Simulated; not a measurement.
A run. Input:

Input:
```yaml
crystal:
  lattice:
    - [-2.4376344788, 3.8883670243, 1.6340176619]
    - [2.4376344788, -3.8883670243, 1.6340176619]
    - [2.4376344788, 3.8883670243, -1.6340176619]
  atoms:
    - { symbol: C, position: [0.4115828462, 0.0, 0.9115828462] }
    - { symbol: C, position: [0.5884171538, 0.5, 0.5884171538] }
    - { symbol: C, position: [0.5884171538, 0.0, 0.0884171538] }
    - { symbol: C, position: [0.4115828462, 0.5, 0.4115828462] }
    - { symbol: C, position: [0.4506888877, 0.8777558982, 0.5729329894] }
    - { symbol: C, position: [0.8048229088, 0.8777558982, 0.9270670106] }
    - { symbol: C, position: [0.5493111123, 0.1222441018, 0.4270670106] }
    - { symbol: C, position: [0.1951770912, 0.1222441018, 0.0729329894] }
kpoints:
  mp_grid: { grid: [15, 15, 15] }
  band_path:
    path:
      - [[0.0, 0.0, 0.0], [0.5, -0.5, 0.5], [0.3482522883, -0.3482522883, 0.6517477117]]  # Γ-X-F_0
      - [[-0.3482522883, 0.3482522883, 0.3482522883], [0.0, 0.0, 0.0], [0.2941488097, 0.2941488097, -0.2941488097]]  # Σ_0-Γ-Λ_0
      - [[0.7058511903, -0.2941488097, 0.2941488097], [0.5, -0.5, 0.5]]  # G_0-X
      - [[0.0, 0.0, 0.0], [0.0, 0.5, 0.0], [0.25, 0.25, 0.25], [0.5, 0.0, 0.0], [0.0, 0.0, 0.0], [0.0, 0.0, 0.5], [0.25, 0.25, 0.25]]  # Γ-R-W-S-Γ-T-W
    npoints: 10
hamiltonian:
  xc: r2scan
  pseudopotentials: { paw: { folder: ./paw }, kind: paw }
scf:
  n_extra_bands: 16
  convergence: { dr2_threshold: 0.0000000001 }
  occupations: { method: gaussian, width: 0.05 }
checkpoint: { write: metal.run }
output:
  forces: true
  stress: true
  eigenvalues: true
  cutoff_correction: 700 eV
  dos:
    e_range: [-15.0, 12.0]
    de: 0.05
    nscf_kmesh: { grid: [23, 23, 23] }
    projected: { site_lists: { cell: [C] } }
```

Output (shortened):

```
Pseudopotential: C, paw, valence charge 4
Functional definition: r2SCAN
Crystal: 8 atoms, lattice volume = 61.952 Å³
Basis set: ecut = 500 eV, 1567 PW (Γ), exchange–correlation on 144×144×144 points (64 copies of the dense FFT grid, shifted against one another)
Bands: 32, of which v1, the nominal top of the filled ones, is band 16 counted from 1 (15 counted from 0)
Symmetry: 8 space group operations
Space group: Imma (ITA 74), of the structure as read, at distance tolerance 4.0e-5 Å
k-points: 512 of 3375
SCF iter   1: F=—  HF=-2012.888578 eV  |F-HF|=—  |Δ(HF+E_count)|=         —  Δρ=1.29e-1  dr2=8.29e0  dr2_τ=2.17e0  ethr=3.10e-3  ⟨swp⟩=6.4  Hψ=69859  notcnv=0  defer=2227
preconditioner: auto → Kerker (q_TF=auto, 2.444 Å⁻¹)
SCF iter   2: F=—  HF=-2010.972429 eV  |F-HF|=—  |Δ(HF+E_count)|=    1.92e0  Δρ=7.59e-2  dr2=3.15e0  dr2_τ=4.29e-2  ethr=3.10e-3  ⟨swp⟩=3.0  Hψ=31420  notcnv=0  defer=5385
SCF iter   3: F=—  HF=-2010.066119 eV  |F-HF|=—  |Δ(HF+E_count)|=   9.06e-1  Δρ=9.69e-3  dr2=6.76e-2  dr2_τ=1.96e-3  ethr=3.10e-3  ⟨swp⟩=2.5  Hψ=22792  notcnv=0  defer=5385
SCF iter   4: F=—  HF=-2010.089666 eV  |F-HF|=—  |Δ(HF+E_count)|=   2.35e-2  Δρ=2.71e-3  dr2=4.06e-3  dr2_τ=3.93e-4  ethr=2.11e-4  ⟨swp⟩=3.1  Hψ=31410  notcnv=0  defer=5469
SCF iter   5: F=—  HF=-2010.090560 eV  |F-HF|=—  |Δ(HF+E_count)|=   8.94e-4  Δρ=6.69e-4  dr2=3.91e-4  dr2_τ=2.54e-5  ethr=1.27e-5  ⟨swp⟩=2.3  Hψ=18449  notcnv=0  defer=5469
SCF iter   6: F=—  HF=-2010.090651 eV  |F-HF|=—  |Δ(HF+E_count)|=   9.10e-5  Δρ=1.99e-4  dr2=3.90e-5  dr2_τ=2.43e-6  ethr=1.22e-6  ⟨swp⟩=2.3  Hψ=19201  notcnv=0  defer=5469
SCF iter   7: F=—  HF=-2010.090657 eV  |F-HF|=—  |Δ(HF+E_count)|=   6.69e-6  Δρ=5.09e-5  dr2=2.69e-6  dr2_τ=1.58e-7  ethr=1.22e-7  ⟨swp⟩=2.8  Hψ=19195  notcnv=0  defer=5469
SCF iter   8: F=—  HF=-2010.090658 eV  |F-HF|=—  |Δ(HF+E_count)|=   7.20e-7  Δρ=1.32e-5  dr2=1.21e-7  dr2_τ=5.35e-9  ethr=8.39e-9  ⟨swp⟩=2.9  Hψ=19562  notcnv=0  defer=5469
SCF iter  10: F=-2010.090658 eV  HF=-2010.090658 eV  |F-HF|=2.96e-11  |Δ(HF+E_count)|=  9.41e-10  Δρ=3.65e-7  dr2=6.14e-11  dr2_τ=7.38e-12  ethr=1.00e-12  ⟨swp⟩=12.0  Hψ=113786  notcnv=0
SCF 1 converged in 10 iterations: F = -2010.090658 eV  dr2 = 6.14e-11
NSCF: frozen V_eff on 114 k-points
NSCF: frozen V_eff on 1728 k-points
SCF converged after 10 iterations
Free energy (F): -2010.090658 eV
Harris-Foulkes:  -2010.090658 eV  (|F-HF|=2.96e-11)
Internal energy: -2010.090430 eV  (E = F + TS)
E sigma→0 (E₀):  -2010.090544 eV
Entropy (-TS):   -0.000228 eV (-0.029 meV/atom)
Estimated correction to a cutoff of 700 eV: -0.011334 eV
Fermi energy:    8.305747 eV
--- Per-component energies (eV) ---
  E_band       = -32.120986
  E_kinetic    = 706.555792
  E_local      = -894.118181  (includes V_loc(G=0)·N_el)
  E_nonlocal   = 184.704791
  E_hartree    = 256.407806
  E_xc         = -368.822181
  E_vxc        = -507.609420  (∫ρ·V_xc dr)
  E_paw        = -812.548183  (= ΣΔE_a)
  E_vpaw       = -62.306065  (= ΣTr[D̂ρ^β])
  E_aug_tail   = 0.000009  (compensation charges beyond the density's cutoff)
  E_vtau       = 27.836448  (kinetic-family band-sum trace: ∫τ·v_τ [+ j·A + Jᵃ·Aᵃ] dr)
  E_ewald      = -1082.072092
  E_core_change = -0.198191  (= ΣΔE_core)
  E_smearing   = -0.000228  (= −TS)
  E_closure    =  0.000000  (closes the sum)
  Σ components = -2010.090658   (vs F -2010.090658, Δ=0.00e0)
  [band-id]    e_kinetic+e_local+e_nonlocal+2·e_hartree+e_vxc+e_vpaw+e_augmentation_tail+e_vtau = -32.121014   (vs E_band -32.120986, Δ=-2.80e-5)
--- Forces (eV/Å), atoms counted from 1 ---
  atom   1  C      0.00000000     0.00117148     0.00000000
  atom   2  C      0.00000000    -0.00117148     0.00000000
  atom   3  C      0.00000000    -0.00117148     0.00000000
  atom   4  C      0.00000000     0.00117148     0.00000000
  atom   5  C      0.00000000    -0.00042570     0.00029948
  atom   6  C      0.00000000     0.00042570     0.00029948
  atom   7  C      0.00000000     0.00042570    -0.00029948
  atom   8  C      0.00000000    -0.00042570    -0.00029948
  max |Σ_I F_I| component: 1.04e-17 eV/Å
--- Stress (GPa, compression-positive) ---
       -0.009443       0.000000       0.000000
        0.000000       0.006451       0.000000
        0.000000       0.000000      -0.005299
  P = ⅓ Tr σ = -0.0028 GPa (-0.028 kbar)
--- Band table (eV; the first three rows and the last of 512) ---
  k-point 0: bands = ["-12.4750", "-7.1806", "-6.7883", "-6.2380", "-5.4914", "-5.3260", "-4.8500", "1.1471", "1.3181", "2.3489", "3.2966", "3.5793", "5.6985", "5.7297", "7.0520", "7.2412", "8.8328", "10.3790", "13.6080", "14.9412", "16.1717", "16.9815", …
  k-point 1: bands = ["-12.4457", "-7.3481", "-6.9665", "-6.3679", "-5.2498", "-5.1579", "-4.6675", "1.0770", "1.3031", "2.2985", "3.3428", "3.5342", "5.4928", "5.8606", "7.0485", "7.1923", "8.8457", "10.3901", "13.5309", "14.9951", "16.2586", "17.0786", …
  k-point 2: bands = ["-12.3581", "-7.8563", "-7.1428", "-6.6185", "-4.8846", "-4.7945", "-4.1155", "0.8796", "1.2433", "2.1768", "3.3948", "3.4730", "5.1590", "5.9737", "7.0369", "7.0514", "8.8873", "10.4360", "13.3242", "15.1527", "16.4915", "17.3591", …
  k-point 511: bands = ["-10.7921", "-10.5715", "-8.5452", "-7.3578", "-2.6271", "-1.4787", "-1.4383", "-0.3484", "0.3558", "0.3955", "2.7527", "2.9508", "3.4882", "5.8606", "5.9978", "7.5558", "10.2553", "12.5254", "12.7895", "13.0238", "15.8708", "17.9054", …
```

Cost: roughly 9 core-minutes on shared cores.

The start of the workflow was typed in or built on a structure type; neither database checked (COD, Materials Project) lists it. It is not the phase usual at ambient conditions (space group No. 194, 227). The r²SCAN relaxation kept the symmetry of its start; whether a distortion lowers the energy is not shown.

Potentials: the earlier of the program's two PAW sets. The files were generated under PBE; for other functionals the program regenerates the frozen cores, and for LDA and PBEsol the local potential too.

The program is a plane-wave DFT code.
